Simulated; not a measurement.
CuRhO₂:
Space group R-3m, hexagonal axes (No. 166); a = b = 3.122 Å, c = 17.115 Å, α = β = 90.00°, γ = 120.00°

| atom | site | symmetry | x | y | z |
|---|---|---|---|---|---|
| Cu | 3a | -3m | 0.0000 | 0.0000 | 0.0000 |
| Rh | 3b | -3m | 0.0000 | 0.0000 | 0.5000 |
| O | 6c | 3m | 0.0000 | 0.0000 | 0.1079 |
(The calculation used a cell of 4 atoms; values per cell refer to that cell.)

Relaxed with plane-wave PAW PBE. Indices refer to the conventional cell of R-3m, a = b = 3.1224 Å, c = 17.1150 Å, α = β = 90.00°, γ = 120.00°.

Q: Simulate the powder diffraction pattern (Mo Kα, λ = 0.71073 Å; lines above 1 %) up to 2θ = 45°.

A: Simulated powder pattern, Mo Kα, λ = 0.71073 Å (kinematic, ideal powder, no thermal factors, no anomalous dispersion; the 30 strongest lines at most, above 1 %, up to 2θ = 45°):

| 2θ (°) | d (Å) | I/Imax (%) | hkl |
|---|---|---|---|
| 7.14 | 5.705 | 20 | (0003) |
| 14.31 | 2.852 | 31 | (0006) |
| 15.84 | 2.578 | 100 | (0 1 -1 2) |
| 17.89 | 2.286 | 46 | (1 0 -1 4) |
| 19.28 | 2.122 | 7.9 | (0 1 -1 5) |
| 22.60 | 1.814 | 1.4 | (1 0 -1 7) |
| 24.46 | 1.678 | 33 | (0 1 -1 8) |
| 26.31 | 1.561 | 28 | (1 1 -2 0) |
| 27.30 | 1.506 | 3.1 | (1 1 -2 3) |
| 28.45 | 1.446 | 21 | (1 0 -1 10) |
| 28.86 | 1.426 | 4.8 | (0 0 0 12) |
| 30.08 | 1.369 | 23 | (1 1 -2 6) |
| 30.86 | 1.335 | 13 | (2 0 -2 2) |
| 32.00 | 1.289 | 8.5 | (0 2 -2 4) |
| 32.83 | 1.257 | 1.4 | (2 0 -2 5) |
| 36.23 | 1.143 | 8.6 | (2 0 -2 8) |
| 37.21 | 1.114 | 5.0 | (0 1 -1 14) |
| 39.14 | 1.061 | 6.9 | (0 2 -2 10) |
| 39.45 | 1.053 | 10 | (1 1 -2 12) |
| 41.00 | 1.015 | 10.0 | (1 2 -3 2) |
| 41.86 | 0.995 | 4.2 | (1 0 -1 16) |
| 41.89 | 0.994 | 6.8 | (2 1 -3 4) |
| 42.55 | 0.979 | 1.2 | (1 2 -3 5) |
| 43.89 | 0.951 | 1.5 | (0 0 0 18) |

The workflow started from a Materials Project entry (that database holds measured and hypothetical structures alike); the Crystallography Open Database files this formula in space group No. 166, but the cells were not matched. Whether it is the stable phase at ambient conditions was not checked. The PBE relaxation kept the symmetry of its start; its stability against distortions is not shown here. The run is not spin-polarised. No Hubbard U is applied.

Potentials: the later of the program's two PAW sets.
